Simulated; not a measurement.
# Predicting B₀ from volume per atom

Computed values for 7 crystals follow; one value of B₀ is withheld.

Levels of theory: B₀: LDA, Birch–Murnaghan fit of energy against volume; volume per atom: LDA, relaxed cell.

Runs started from generated or typed cells of the structure named: MgO; Cu2ZnGeS4. Run without spin polarisation: BiVO4. Spin–orbit coupling is left out unless named.

```csv
crystal,V (Å³/atom),B₀ (GPa)
BiVO4 (I4₁/a),12.21,147
MgO (rock salt),8.99,172
BaZrS3 (Pnma),23.68,80.4
Cu2ZnSnSe4 (I-4),21.91,73.1
Cu2ZnGeS4 (I-4),17.61,94.3
Cu2ZnSnS4 (I-4),18.81,88.0
ZnSnP2 (chalcopyrite),21.70,___
```

Question: Fit ln(B₀) = c + k × ln(volume per atom) by least squares to the 6 complete rows, with the units of the table, and predict the withheld value.

Answer: Logarithms (x, y): BiVO4 (2.502, 4.990); MgO (2.196, 5.147); BaZrS3 (3.165, 4.387); Cu2ZnSnSe4 (3.087, 4.292); Cu2ZnGeS4 (2.868, 4.546); Cu2ZnSnS4 (2.934, 4.477). Means: x̄ = 2.792, ȳ = 4.64. Sums of products about the means: Sxx = 0.6914, Sxy = −0.631. Slope k = −0.631/0.6914 = −0.913; intercept c = 4.64 − (−0.913) × 2.792 = 7.189; r² = 0.96. For ZnSnP2, x = 3.077, so y = 7.189 + (−0.913) × 3.077 = 4.38 and B₀ = e^(4.38) = 79.8 GPa.

Check against the run. The calculation gives 78.0 GPa, 2 % below the estimate. The fitted rows scatter by 8 % (standard error of the fit), so this miss is within the scatter, in the logarithm; the row farthest from the line is BaZrS3. The usual reason for the trend: a modulus is an energy per volume, so compact lattices are stiff. The line is a summary of these rows, no law.

Where several phases of a formula are at hand, those over 0.1 eV/atom above the lowest were not drawn (by r²SCAN where it compared them, else by the largest value; a layered or molecular lowest phase counts only with a dispersion term); other phases could lie lower still. The rows are a sample with a lean to familiar crystals, kept because the fitted rows follow a line with r² over 0.75 in the expected sense, which many samples do not; the withheld row is never an end of the range. Limits of the draw: no layered crystals, B₀′ of 2 to 8; no unfamiliar magnets, and cubic perovskites only if shown or known to be stable. As a rule kept out of such tables: 4f compounds, open-shell compounds run without a Hubbard term, cells found unstable in the tests at hand, cells close to a higher symmetry, and runs set to a pressure or over 12 % in volume from the crystal's fullest run.
